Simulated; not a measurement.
A starting guess for BeTe:

```yaml
crystal:
  lattice:
    - [0.00000, 2.52637, 2.52637]
    - [2.52637, 0.00000, 2.52637]
    - [2.52637, 2.52637, 0.00000]
  atoms:
    - { symbol: Te, position: [0.00000, 0.00000, 0.00000] }
    - { symbol: Be, position: [0.50000, 0.50000, 0.50000] }
```

Q: What pressure does the unnamed program at the r²SCAN level (PAW) find here?

A: 17.8 GPa.

Q: Cell and atoms are relaxed under the start's symmetry. What changes?

A: The volume grows by 19.8 % and the energy changes by -152 meV/atom; space group Fm-3m. Structure at the end of this first relaxation, on a coarse k-mesh:
```yaml
crystal:
  lattice:
    - [0.00000, 2.68318, 2.68318]
    - [2.68318, 0.00000, 2.68318]
    - [2.68318, 2.68318, 0.00000]
  atoms:
    - { symbol: Te, position: [0.00000, 0.00000, 0.00000] }
    - { symbol: Be, position: [0.50000, 0.50000, 0.50000] }
```

A made-up cell: these elements were put on the sites of a structure type; neither database checked (COD, Materials Project) lists it. COD files the formula under space group No. 216, so this cell is another polymorph or a model. Its standing as an ambient phase is unchecked. Symmetry was held in the r²SCAN relaxation; whether a distortion lowers the energy is not shown. Scalar-relativistic: spin–orbit coupling is off unless named, which matters more the heavier the elements.

Potentials: the later of the program's two PAW sets.
